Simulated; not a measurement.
BaTiO3:
```xyz
5
Lattice="2.8176 1.6268 2.3086 -2.8176 1.6268 2.3086 0.0000 -3.2535 2.3086" Properties=species:S:1:pos:R:3 pbc="T T T"
Ba     0.0000     0.0000     0.0031
Ti     0.0000     0.0000     3.5425
O     -1.3912     0.8032     4.5230
O      0.0000    -1.6064     4.5230
O      1.3912     0.8032     4.5230
```

This is the PBEsol-relaxed structure. Cartesian axes are those of the cell as given.

### Question
All from PBEsol in a plane-wave PAW code, unless another level is named. Estimate the smallest direct gap on the standard path.

### Answer
2.62 eV.

### Question
Predict the electron effective mass, band 2 of 2 at the edge.

### Answer
0.63 along x, 0.79 along z (mₑ).

### Question
And the conduction-band minimum?

### Answer
at Γ.

### Question
Give the valence-band maximum.

### Answer
at T.

Space group R3m. This is a known low-temperature phase of the composition, computed here at zero pressure and temperature. The PBEsol relaxation kept the symmetry of its start; whether a distortion lowers the energy is not shown. The run is not spin-polarised. Scalar-relativistic: spin–orbit coupling is off unless named, which matters more the heavier the elements.

Potentials: the earlier of the program's two PAW sets. The files were generated under PBE; for other functionals the program regenerates the frozen cores, and for LDA and PBEsol the local potential too.
